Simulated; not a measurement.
Mo:
```xyz
2
Lattice="2.7302 0.0000 0.0000 -1.3651 2.3644 0.0000 0.0000 0.0000 4.8373" Properties=species:S:1:pos:R:3 pbc="T T T"
Mo     0.0000     1.5763     1.2093
Mo     1.3651     0.7881     3.6279
```

Relaxed with PBEsol. Special points in fractions of this cell's reciprocal vectors: Γ (0.000, 0.000, 0.000); M (0.500, 0.000, 0.000); K (0.333, 0.333, 0.000); A (0.000, 0.000, 0.500); L (0.500, 0.000, 0.500); H (0.333, 0.333, 0.500).

### Question
List the band energies nearest the Fermi level at these points for the unnamed program at the PBEsol with spin–orbit coupling level (PAW).

### Answer
In eV from the Fermi level; about four levels below and three above (degenerate sets whole), none deeper than 8.9 eV; points with the same levels are listed once.

```json
[
 {"k": "Γ", "below": "-0.27 -0.27 -0.07 -0.07", "above": "0.67 0.67 1.43 1.43"},
 {"k": "M", "below": "-0.28 -0.28 -0.21 -0.21", "above": "3.83 3.83 4.64 4.64"},
 {"k": "K", "below": "-1.55 -1.55 -1.48 -1.48", "above": "0.27 0.27 2.57 2.57"},
 {"k": "A", "below": "-0.58 -0.58 -0.58 -0.58", "above": "2.78 2.78 2.78 2.78"},
 {"k": "L", "below": "-3.43 -3.43 -3.43 -3.43", "above": "1.25 1.25 1.25 1.25"},
 {"k": "H", "below": "-1.16 -1.16 -1.13 -1.13", "above": "0.35 0.35 0.45 0.45"}
]
```

Space group P6_3/mmc (hcp (Mg type)). The start of the workflow was typed in or built on a structure type; the Crystallography Open Database copy checked does not list it. It is not the phase usual at ambient conditions (space group No. 229). Symmetry was held in the PBEsol relaxation; of distortions, only those at the zone centre were tested, and some modes there are weakly imaginary. No spin polarisation was allowed.

Potentials: the earlier of the program's two PAW sets. The files were generated under PBE; for other functionals the program regenerates the frozen cores, and for LDA and PBEsol the local potential too.
